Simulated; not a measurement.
## How far is this SrAg2B2 from the hull?

Computed with DFT PBE, scalar-relativistic, plane waves, PAW. All cells share a 420 eV cutoff and Γ-centred k meshes spaced at most about 0.3 Å⁻¹ (about 0.25 or finer for metals, 2π included). No spin polarisation.

Formation energies are uncorrected and refer to the elements' standard structures at the same level.

All energies are static (0 K, no zero-point motion).

The competitors are the elements and 8 reference phases of this chemical system (from databases or known types: Ag3B, AgB2, Sr3Ag, Sr3Ag2, SrAg, SrAg2, SrAg5, SrB6), relaxed at the same level; other known phases may be missing.

The candidate was reached from: YbGe2Rh2 type (I4/mmm).

```cif
data_structure
_symmetry_space_group_name_H-M 'P 1'
_symmetry_Int_Tables_number 1
_cell_length_a 5.7065
_cell_length_b 5.7065
_cell_length_c 5.7065
_cell_angle_alpha 136.781
_cell_angle_beta 136.781
_cell_angle_gamma 62.775
_cell_volume 86.06
loop_
_atom_site_label
_atom_site_type_symbol
_atom_site_fract_x
_atom_site_fract_y
_atom_site_fract_z
_atom_site_occupancy
Sr1 Sr 0.00000 0.00000 0.00000 1
Ag1 Ag 0.33744 0.33744 0.00000 1
Ag2 Ag 0.66256 0.66256 0.00000 1
B1 B 0.75000 0.25000 0.50000 1
B2 B 0.25000 0.75000 0.50000 1
```

Problem. Is it stable, and against what?

Solution. Not stable. Its formation energy is 0.556 eV/atom. The lowest competing mixture at this composition is this:

| phase | space group | source | share of atoms | ΔE_f (eV/atom) |
| --- | --- | --- | --- | --- |
| SrAg2 | Imma (No. 74) | COD | 0.2667 | -0.313 |
| SrAg5 | P6/mmm (No. 191) | Materials Project | 0.2667 | -0.201 |
| SrB6 | Pm-3m (No. 221) | Materials Project | 0.4667 | -0.453 |

The mixture lies at -0.348 eV/atom, and the candidate lies 0.90 eV/atom above it. The candidate matches no cell in the subsets of the Crystallography Open Database and the Materials Project at hand. The margin is far too high for a likely synthesis.
